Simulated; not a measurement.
La3ScO6 on the sites of A-La2O3 (relaxed group Amm2) at its r2SCAN geometry, run at 2 levels of theory. Non-magnetic throughout. Whether this structure exists isn't addressed.

The PBE+SOC input:
```yaml
crystal:
  lattice:
    - [6.3451095801, 0.0, 0.3116322495]
    - [0.0, 3.9137402473, 0.0]
    - [0.3445826101, 0.0, 6.3434048581]
  atoms:
    - { symbol: La, position: [0.7355934297, 0.5, 0.3144066912] }
    - { symbol: La, position: [0.2420586631, 0.0, 0.1967690172] }
    - { symbol: O, position: [0.3431044388, 0.5, 0.3986002928] }
    - { symbol: O, position: [0.6151034302, 0.0, 0.124659896] }
    - { symbol: O, position: [0.0325067331, 0.5, 0.0174929474] }
    - { symbol: La, position: [0.85323079, 0.0, 0.8079413403] }
    - { symbol: Sc, position: [0.3367139225, 0.5, 0.7132860382] }
    - { symbol: O, position: [0.264948655, 0.0, 0.785051657] }
    - { symbol: O, position: [0.6513994665, 0.5, 0.7068954286] }
    - { symbol: O, position: [-0.0746595286, 0.0, 0.4348966713] }
kpoints:
  mp_grid: { grid: [4, 6, 4] }
  band_path:
    path:
      - [0.0, 0.0, 0.0]
      - [0.5000000442, 0.0, 0.4999999558]
      - [0.4532440493, 0.0, 0.5467559507]
      - [-0.4532440051, 0.0, 0.4532440051]
      - [0.0, -0.5, 0.0]
      - [-0.4532440051, -0.5, 0.4532440051]
      - [0.4532440493, -0.5, 0.5467559507]
      - [0.5000000442, -0.5, 0.4999999558]
      - [2.21e-08, 0.0, 0.4999999779]
      - [0.229167, -0.5, 0.229167]
    npoints: 1
hamiltonian:
  xc: pbe
scf:
  occupations: { method: fixed }
  n_extra_bands: 12
magnetization:
  noncollinear: true
  spin_orbit: true
output:
  forces: true
  stress: true
  eigenvalues: true
```

Main results, then, where recorded, the levels near the gap in eV from the Fermi energy (columns number the bands from 0), one row a point of the path (Γ, Y, F₀, Δ₀, Z, B₀, G₀, T, S, Z–T (0.46)):
```
Crystal: 10 atoms, lattice volume = 157.106 Å³
Symmetry: 4 space group operations + 4 with time reversal
Magnetic group: BNS 38.188 (UNI 286)
```
```
Basis set: ecut = 420 eV, 3089 PW (Γ)
k-points: 28 of 96 (time reversal used)
SCF 1 converged in 12 iterations: F = -24325.989279 eV  dr2 = 2.45e-8
Free energy (F): -24325.989279 eV
Fermi energy:    9.087616 eV
--- Forces (eV/Å), atoms counted from 1 ---
  atom   1  La      0.00715      0.00000    -0.00719
  atom   2  La      0.01418      0.00000      0.02024
  atom   3  O     -0.00075      0.00000    -0.07831
  atom   4  O     -0.00254      0.00000    -0.00592
  atom   5  O     -0.03960      0.00000      0.03981
  atom   6  La    -0.02031      0.00000    -0.01407
  atom   7  Sc      0.00609      0.00000    -0.00612
  atom   8  O     -0.04849      0.00000      0.04874
  atom   9  O       0.07831      0.00000      0.00034
  atom  10  O       0.00593      0.00000      0.00251
--- Stress (GPa, compression-positive) ---
        1.504129       0.000000      -0.007509
        0.000000       1.467390       0.000000
       -0.007509       0.000000       1.504207
  P = ⅓ Tr σ = 1.4919 GPa (14.919 kbar)
```

PBE+SOC gives an indirect gap of 3.68 eV, from T to Z–T (0.46 of the way from Z); the least direct gap is 3.78 eV at T.

Q: Another run on the same cell gave
```
Basis set: ecut = 500 eV, 4025 PW (Γ)
k-points: 28 of 96 (time reversal used)
SCF 1 converged in 9 iterations: F = -24367.453156 eV  dr2 = 4.63e-8
Free energy (F): -24367.453156 eV
Fermi energy:    8.797199 eV
--- Forces (eV/Å), atoms counted from 1 ---
  atom   1  La      0.00016      0.00000    -0.00016
  atom   2  La      0.00002      0.00000    -0.00099
  atom   3  O     -0.00068      0.00000    -0.00005
  atom   4  O       0.00056      0.00000      0.00097
  atom   5  O     -0.00010      0.00000      0.00010
  atom   6  La      0.00099      0.00000    -0.00003
  atom   7  Sc    -0.00012      0.00000      0.00012
  atom   8  O       0.00010      0.00000    -0.00010
  atom   9  O       0.00006      0.00000      0.00068
  atom  10  O     -0.00097      0.00000    -0.00056
--- Stress (GPa, compression-positive) ---
        0.008099       0.000000      -0.005551
        0.000000       0.003942       0.000000
       -0.005551       0.000000       0.008156
  P = ⅓ Tr σ = 0.0067 GPa (0.067 kbar)
```
```tsv
band_35	band_36	band_37	band_38	band_39	band_40	band_41	band_42
-0.676	-0.588	-0.442	-0.421	-0.331	4.240	4.737	4.930
-0.817	-0.558	-0.520	-0.382	-0.041	4.398	4.992	5.136
-0.830	-0.569	-0.515	-0.382	-0.049	4.399	4.993	5.122
-0.830	-0.569	-0.515	-0.382	-0.049	4.399	4.993	5.122
-0.988	-0.608	-0.584	-0.542	-0.439	4.213	4.426	4.987
-0.614	-0.338	-0.315	-0.196	-0.031	4.197	5.083	5.254
-0.614	-0.338	-0.315	-0.196	-0.031	4.197	5.083	5.254
-0.609	-0.325	-0.306	-0.200	0.000	4.193	5.087	5.261
-0.759	-0.656	-0.512	-0.468	-0.259	4.367	4.864	5.083
-0.679	-0.577	-0.563	-0.345	-0.192	4.094	4.827	5.040
```
Which level of theory and mesh gave it?

A: It is r2SCAN, on 4×6×4; the blocks that differ from the first input, but for the band path:
```yaml
hamiltonian:
  xc: r2scan
scf:
  occupations: { method: fixed }
  n_extra_bands: 6
```
(magnetization left out)
The r2SCAN gap is indirect, 4.09 eV (T to Z–T (0.46 of the way from Z)), below the direct gap of 4.19 eV at T. The mean stress is close to zero (0.01 GPa).

Totals of different functionals, or with and without spin-orbit coupling, can't be compared.

Only the levels marked +SOC include spin-orbit coupling.

Cost: 5 timed runs behind this (inputs of 10 atoms) took 14 s to 2.8 min of wall time each (median 75 s), on 4 threads of Arm Neoverse V2. Of these: r2SCAN single point, 14 s; PBE band structure, 17 s; r2SCAN relaxation, 2 min; PBE relaxation, 2.8 min. Launch command: `dft run input.yaml --threads 4 --pin off --max-ram 6451MiB --backend cpu --events-out ev --progress --plain --runs-dir out`. Each time covers all that its run computed. The hosts were shared, so the times are rough. The program was a development build.
